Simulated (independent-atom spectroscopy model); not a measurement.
# X-ray reflectivity of Ga₂O₃ / GaP / WSe₂ / Si

Model calculation of the specular X-ray reflectivity by Parratt recursion with Névot-Croce roughness and Henke factors; no beam divergence or background; θ is the grazing angle of incidence, not 2θ. Photon energy 10000 eV; layers from the top.

| layer | density (g/cm³) | thickness (nm) | roughness of its top (nm) |
| --- | --- | --- | --- |
| Ga₂O₃ | 5.86 | 18.8 | 0.54 |
| GaP | 4.13 | 19.9 | 0.73 |
| WSe₂ | 8.92 | 2.3 | 0.22 |
| Si | 2.33 | substrate | 0.77 |

| θ (°) | log₁₀ R |
| --- | --- |
| 0.07 | 0.00 |
| 0.09 | 0.00 |
| 0.11 | -0.01 |
| 0.13 | -0.01 |
| 0.15 | -0.01 |
| 0.17 | -0.01 |
| 0.19 | -0.01 |
| 0.21 | -0.02 |
| 0.23 | -0.03 |
| 0.25 | -0.13 |
| 0.27 | -0.17 |
| 0.29 | -0.84 |
| 0.31 | -0.99 |
| 0.33 | -1.25 |
| 0.35 | -1.91 |
| 0.37 | -1.01 |
| 0.39 | -1.09 |
| 0.41 | -2.02 |
| 0.43 | -2.02 |
| 0.45 | -1.55 |
| 0.47 | -1.94 |
| 0.49 | -3.01 |
| 0.51 | -1.77 |
| 0.53 | -1.62 |
| 0.55 | -2.00 |
| 0.57 | -3.97 |
| 0.59 | -2.29 |
| 0.61 | -2.06 |
| 0.63 | -2.46 |
| 0.65 | -3.27 |
| 0.67 | -2.35 |
| 0.69 | -2.15 |
| 0.71 | -2.44 |
| 0.73 | -3.66 |
| 0.75 | -2.94 |
| 0.77 | -2.53 |
| 0.79 | -2.70 |
| 0.81 | -3.50 |
| 0.83 | -3.14 |
| 0.85 | -2.70 |
| 0.87 | -2.76 |
| 0.89 | -3.36 |
| 0.91 | -4.19 |
| 0.93 | -3.14 |
| 0.95 | -3.01 |
| 0.97 | -3.38 |
| 0.99 | -4.29 |
| 1.01 | -3.46 |
| 1.03 | -3.20 |
| 1.05 | -3.39 |
| 1.07 | -4.32 |
| 1.09 | -4.23 |
| 1.11 | -3.56 |
| 1.13 | -3.54 |
| 1.15 | -4.03 |
| 1.17 | -5.01 |
| 1.19 | -3.95 |
| 1.21 | -3.73 |
| 1.23 | -3.96 |
| 1.25 | -4.98 |

The reflectivity stays below one half from 0.29° on. Away from its ends the grid shows 11 minima deeper than 0.02 in log₁₀ R, and log₁₀ R is -5.0 at 1.25°.
